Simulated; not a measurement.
Here is the system:

Ti3AlC:
```cif
data_CAlTi3
_chemical_formula_sum 'Ti3 Al1 C1'
_space_group_name_H-M_alt 'Pm-3m'
_space_group_IT_number 221
_space_group_name_Hall '-P 4 2 3'
_cell_length_a 4.17865
_cell_length_b 4.17865
_cell_length_c 4.17865
_cell_angle_alpha 90.000
_cell_angle_beta 90.000
_cell_angle_gamma 90.000
loop_
_atom_site_label
_atom_site_type_symbol
_atom_site_symmetry_multiplicity
_atom_site_Wyckoff_symbol
_atom_site_fract_x
_atom_site_fract_y
_atom_site_fract_z
_atom_site_occupancy
Ti1 Ti 3 c 0.00000 0.50000 0.50000 1
Al1 Al 1 a 0.00000 0.00000 0.00000 1
C1 C 1 b 0.50000 0.50000 0.50000 1
```

This is the PBE-relaxed structure.

Question: All from DFT-PBE with PAW potentials, unless another level is named. Give the electronic character.

Answer: metallic (no gap).

Question: What about the density of states at the Fermi level?

Answer: 0.57 states/eV per atom (mean over ±0.08 eV).

Question: Next, the formation energy from the elements (no fitted shifts)?

Answer: -0.60 eV/atom.

The workflow started from a Materials Project entry (that database holds measured and hypothetical structures alike); the Crystallography Open Database copy checked does not list it. Whether it is the stable phase at ambient conditions was not checked. The PBE relaxation kept the symmetry of its start; of distortions, only those at the zone centre were tested. The run is not spin-polarised. The references are the lowest solids computed at this level, not always the standard phases.

Potentials: the later of the program's two PAW sets.
